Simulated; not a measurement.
# Is this Cu3Pt structure stable?

The cell was relaxed from a distorted copy of a database structure.

These are results of DFT PBE, scalar-relativistic, plane waves, PAW, not measurements. Plane waves to 420 eV, a 12×12×12 mesh through Γ for the 4-atom cell and 0.10 eV Gaussian smearing; no spin polarisation.

```cif
data_structure
_symmetry_space_group_name_H-M 'Pm-3m'
_symmetry_Int_Tables_number 221
_cell_length_a 3.7268
_cell_length_b 3.7268
_cell_length_c 3.7268
_cell_angle_alpha 90.000
_cell_angle_beta 90.000
_cell_angle_gamma 90.000
_cell_volume 51.76
loop_
_atom_site_label
_atom_site_type_symbol
_atom_site_symmetry_multiplicity
_atom_site_Wyckoff_symbol
_atom_site_fract_x
_atom_site_fract_y
_atom_site_fract_z
_atom_site_occupancy
Cu1 Cu 3 c 0.00000 0.50000 0.50000 1
Pt1 Pt 1 a 0.00000 0.00000 0.00000 1
```

Energies over the elements count from the elements' standard structures at the same level, with no fitted energy shifts.

Question: These tests were run: energy against the elements; random kick, then relaxation without symmetry; phonons on a 2×2×2 q mesh; elastic tensor. What do they show?

Answer:

```
                                         test                         result
                  energy against the elements                  −0.14 eV/atom
random kick, then relaxation without symmetry                        returns
                    phonons on a 2×2×2 q mesh  no imaginary mode on the mesh
                               elastic tensor        least eigenvalue 66 GPa
```

It fails none of these tests. Competing phases weren't compared here.

These runs have no spin–orbit coupling, which can matter for Pt. The kick test ran on a coarse mesh. The run for the phonons used a 12×12×12 k mesh and Fermi–Dirac smearing of 0.15 eV. The run for the elastic tensor used a 12×12×12 k mesh and Fermi–Dirac smearing of 0.15 eV.

Wall times, where recorded: PBE single point (8 atoms), 15 s; PBE cell relaxation (2 runs, 4 to 8 atoms), 35 s to 2.2 min each; PBE elastic-constant run (4 atoms), 2.8 min; PBE phonon run, 57 min. They ran on one thread of Arm Neoverse V1. Launch command: `dft run input.yaml --threads 1 --pin off --max-ram 2560MiB --backend cpu --events-out ev --progress --plain --runs-dir out`. This isn't a like-for-like benchmark. The hosts were shared, and the program was a development build.
